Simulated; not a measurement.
PbI₂:
```cif
data_I6Pb3
_chemical_formula_sum 'Pb3 I6'
_space_group_name_H-M_alt 'P3m1'
_space_group_IT_number 156
_space_group_name_Hall 'P 3 -2"'
_cell_length_a 4.46581
_cell_length_b 4.46581
_cell_length_c 20.42787
_cell_angle_alpha 90.000
_cell_angle_beta 90.000
_cell_angle_gamma 120.000
loop_
_atom_site_label
_atom_site_type_symbol
_atom_site_symmetry_multiplicity
_atom_site_Wyckoff_symbol
_atom_site_fract_x
_atom_site_fract_y
_atom_site_fract_z
_atom_site_occupancy
Pb1 Pb 1 a 0.00000 0.00000 0.66666 1
Pb2 Pb 1 b 0.33333 0.66667 0.33288 1
Pb3 Pb 1 b 0.33333 0.66667 0.00044 1
I1 I 1 c 0.66667 0.33333 0.42414 1
I2 I 1 c 0.66667 0.33333 0.09179 1
I3 I 1 b 0.33333 0.66667 0.57537 1
I4 I 1 a 0.00000 0.00000 0.90918 1
I5 I 1 a 0.00000 0.00000 0.24157 1
I6 I 1 c 0.66667 0.33333 0.75796 1
```

Relaxed with LDA. DFT-LDA with PAW potentials gives a gap of 1.91 eV.

### Question
What gap does HSE06 give on the same cell (PAW)?

### Answer
2.77 eV, 0.85 eV more. The hybrid was solved on a coarser mesh and at special points; its gap is the smallest among all of these.

```
k  v1 LDA  c1 LDA  v1 HSE06  c1 HSE06
-  ------  ------  --------  --------
Γ   -0.17    1.99     -0.18      2.82
A    0.00    1.91      0.00      2.77
K   -0.42    3.18       ___       ___
H   -0.32    2.92       ___       ___
M   -0.63    2.50       ___       ___
L   -0.62    2.57       ___       ___
```

### Question
Top valence (v1) and lowest conduction level (c1) in eV from each method's valence maximum (which need not be a listed point): supply the withheld HSE06 values.

### Answer

- H, v1 HSE06: -0.38
- H, c1 HSE06: 3.73
- L, v1 HSE06: -0.72
- L, c1 HSE06: 3.38
- K, v1 HSE06: -0.46
- K, c1 HSE06: 3.98
- M, v1 HSE06: -0.73
- M, c1 HSE06: 3.31

Cost on shared cores: the LDA run (SCF on a 7×7×2 mesh, then bands and DOS) around 8 core-minutes (rough), the HSE06 run (SCF on 4×4×1, then a few points) about 10 core-minutes (a rough figure); the tasks are unlike.

The first step of the workflow began from a Materials Project structure, measured or hypothetical; the Crystallography Open Database files this formula in space group No. 156, but the cells were not matched. It is not the phase usual at ambient conditions (space group No. 164). The cell was relaxed with LDA under the symmetry of its start; whether a distortion lowers the energy is not shown. A crystal of weakly bound layers computed without a dispersion correction: the cell and the soft elastic constants depend strongly on that. Spin–orbit coupling is left out wherever it is not named.

Potentials: the later of the program's two PAW sets.
